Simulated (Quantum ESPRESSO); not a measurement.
## Na2MgCl4: field gradients at the nuclei

```
CELL_PARAMETERS angstrom
      6.88837     0.00000     0.00000
      0.00000    11.80341     0.00000
      0.00000     0.00000     3.79931
ATOMIC_POSITIONS crystal
  Na 0.08534 0.68152 0.50000
  Na 0.91466 0.31848 0.50000
  Na 0.58534 0.81848 0.50000
  Na 0.41466 0.18152 0.50000
  Mg 0.50000 0.50000 0.00000
  Mg 0.00000 0.00000 0.00000
  Cl 0.12010 0.19657 0.00000
  Cl 0.87990 0.80343 0.00000
  Cl 0.62010 0.30343 0.00000
  Cl 0.37990 0.69657 0.00000
  Cl 0.23785 0.95633 0.50000
  Cl 0.76215 0.04367 0.50000
  Cl 0.73785 0.54367 0.50000
  Cl 0.26215 0.45633 0.50000
```
The cell comes from the Materials Project (a computed structure). It is Na2MgCl4 in Pbam; whether this form has been observed was not checked. Stability against distortions was not tested.

Principal values are ordered |Vxx| ≤ |Vyy| ≤ |Vzz|, η = (Vxx − Vyy)/Vzz, and C_Q = eQVzz/h is given by its size. Cores are frozen. Against all-electron runs on small test molecules, this scheme's |Vzz| missed by −3 to −9 % on Cl. Na, Mg had no test against all-electron runs. Where η passes 0.9 the sign of Vzz means little.

Quadrupole moments taken as inputs (sizes, barn, from the tables of PySCF and pymatgen): ²³Na 0.104, ²⁵Mg 0.199, ³⁵Cl 0.0817.

Problem. What do the calculations give at each independent site (field gradients by a PBE PAW density (pw.x of a modified build of Quantum ESPRESSO, JTH datasets) with the all-electron reconstruction of Petrilli and co-workers, 30 Ha, k-mesh 4×2×6 through Γ)?

Solution. 
```tsv
site	site symmetry	Vzz (a.u.)	η_Q	∣C_Q∣ (MHz)
Na (atoms 1, 2, 3, 4)	m	-0.051	0.95	1.24 (²³Na)
Mg (atoms 5, 6)	2/m	-0.094	0.59	4.39 (²⁵Mg)
Cl1 (atoms 7, 8, 9, 10)	m	0.320	0.22	6.15 (³⁵Cl)
Cl2 (atoms 11, 12, 13, 14)	m	-0.450	0.30	8.63 (³⁵Cl)
```
